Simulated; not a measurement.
SrZn2Sb2:
```xyz
5
Lattice="4.5554 0.0000 0.0000 -2.2777 3.9451 0.0000 0.0000 0.0000 7.7562" Properties=species:S:1:pos:R:3 pbc="T T T"
Sr     0.0000     0.0000     0.0000
Zn     2.2777     1.3150     2.8346
Zn     0.0000     2.6301     4.9216
Sb     0.0000     2.6301     2.0974
Sb     2.2777     1.3150     5.6588
```

Relaxed with PBE. Special points in fractions of this cell's reciprocal vectors: Γ (0.000, 0.000, 0.000); M (0.500, 0.000, 0.000); K (0.333, 0.333, 0.000); A (0.000, 0.000, 0.500); L (0.500, 0.000, 0.500); H (0.333, 0.333, 0.500).

Problem. List the band energies nearest the Fermi level at these points for plane-wave PAW PBE.

Solution. In eV from the Fermi level; about four levels below and three above (degenerate sets whole), none deeper than 8.9 eV; points with the same levels are listed once.

| k | below | above |
|---|---|---|
| Γ | -4.61 -1.13 -1.13 -0.28 | 0.15 0.15 0.15 |
| M | -2.51 -2.06 -1.88 -1.27 | 0.36 2.29 2.36 |
| K | -3.69 -2.00 -1.99 -1.99 | 2.48 2.67 2.67 |
| A | -0.72 -0.72 -0.55 -0.55 -0.21 | 1.42 2.46 2.46 |
| L | -2.29 -2.23 -0.98 -0.89 | 0.95 1.04 1.59 |
| H | -3.30 -2.65 -1.58 -1.58 | 1.58 1.58 3.67 |

Space group P-3m1. The workflow started from a Materials Project entry (that database holds measured and hypothetical structures alike); the Crystallography Open Database files this formula in space group No. 164, but the cells were not matched. Whether it is the stable phase at ambient conditions was not checked. The cell was relaxed with PBE under the symmetry of its start; of distortions, only those at the zone centre were tested. A small band overlap can be real or an error of a semilocal functional. The Fermi level of a semimetal is unsure by some 0.05 eV on such meshes. Spin–orbit coupling is left out wherever it is not named.

Potentials: the later of the program's two PAW sets.
